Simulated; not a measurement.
Consider the following.

Al$_{2}$ZnSe$_{4}$:
```cif
data_Al2Se4Zn
_chemical_formula_sum 'Al2 Zn1 Se4'
_space_group_name_H-M_alt 'P 1'
_space_group_IT_number 1
_cell_length_a 6.67245
_cell_length_b 6.67245
_cell_length_c 6.67245
_cell_angle_alpha 131.167
_cell_angle_beta 131.167
_cell_angle_gamma 71.548
loop_
_space_group_symop_operation_xyz
  'x, y, z'
loop_
_atom_site_label
_atom_site_type_symbol
_atom_site_fract_x
_atom_site_fract_y
_atom_site_fract_z
_atom_site_occupancy
Al1 Al 0.25000 0.75000 0.50000 1
Al2 Al 0.50000 0.50000 0.00000 1
Zn1 Zn 0.00000 0.00000 0.00000 1
Se1 Se 0.39988 0.89224 0.02497 1
Se2 Se 0.10776 0.13273 0.50764 1
Se3 Se 0.86727 0.37491 0.97503 1
Se4 Se 0.62509 0.60012 0.49236 1
```

This is the PBEsol-relaxed structure.

**Question.** All from the unnamed program at the PBEsol level (PAW), unless another level is named. Give the Bader charges.

**Answer.** Al +2.11, Zn +0.71, Se -1.23 e.

**Question.** Predict the electronic dielectric constant ε∞ (DFPT).

**Answer.** 6.59 (xx = yy), 6.62 (zz).

**Question.** What about the Born charges (a third of the trace)?

**Answer.** Al +2.47 to +2.49, Zn +2.01, Se -1.74 e.

Space group I-4. The workflow started from a Materials Project entry (that database holds measured and hypothetical structures alike); the Crystallography Open Database files this formula in space group No. 82, but the cells were not matched. Whether it is the stable phase at ambient conditions was not checked. Symmetry was held in the PBEsol relaxation; its stability against distortions is not shown here. Spin–orbit coupling is left out wherever it is not named.

Potentials: the later of the program's two PAW sets.
